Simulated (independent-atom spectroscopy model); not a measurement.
Calculated thin-foil intensities (RBEB ionisation, xraylib yields and rates) for an ideal detector. Only a fixed set of main lines is modelled (Kα, Kβ; from Sc Lℓ, Lη, Lα, Lβ1-4,6,15, Lγ1-3; from Gd Mα and Mβ, which are rough), and Siegbahn partners within 80 eV are merged at their weighted mean. Lines under 0.5 % are left out. Conditions: 200 keV beam, spectrum up to 40 keV.

Question: Every element of the compound shows at least one peak. Which elements are present, and in what ratio?

| energy (keV) | relative intensity |
| --- | --- |
| 2.767 | 3.7 |
| 2.957 | 1.1 |
| 2.996 | 59.6 |
| 3.133 | 100.0 |
| 3.147 | 34.9 |
| 3.317 | 38.7 |
| 3.389 | 9.8 |
| 3.430 | 0.72 |
| 3.528 | 10.1 |
| 3.718 | 4.0 |
| 3.951 | 1.8 |
| 11.118 | 1.7 |
| 12.809 | 2.9 |
| 12.968 | 25.8 |
| 15.619 | 5.9 |
| 15.641 | 1.3 |
| 16.202 | 9.2 |
| 16.426 | 1.1 |
| 18.980 | 2.0 |
| 22.984 | 11.1 |
| 23.174 | 20.8 |
| 26.083 | 5.7 |
| 26.644 | 1.0 |

In this model the signal per atom, relative to the largest, is 0.559 for the peak at 3.133, 1.00 for the peak at 2.996.

Answer: ThCd₃. Assignments: 2.767 Cd Lℓ, 2.957 Cd Lη, 2.996 Th Mα1,2, 3.133 Cd Lα1,2, 3.147 Th Mβ, 3.317 Cd Lβ1, 3.389 Cd Lβ3,4, 3.430 Cd Lβ6, 3.528 Cd Lβ2,15, 3.718 Cd Lγ1, 3.951 Cd Lγ2,3, 11.118 Th Lℓ, 12.809 Th Lα2, 12.968 Th Lα1, 15.619 Th Lβ2,15, 15.641 Th Lβ4, 16.202 Th Lβ1, 16.426 Th Lβ3, 18.980 Th Lγ1, 22.984 Cd Kα2, 23.174 Cd Kα1, 26.083 Cd Kβ1,3, 26.644 Cd Kβ2. Intensity over signal per atom gives Cd 100.0/0.559 ≈ 180, Th 59.6/1.00 ≈ 60, in the ratio 3 : 1.
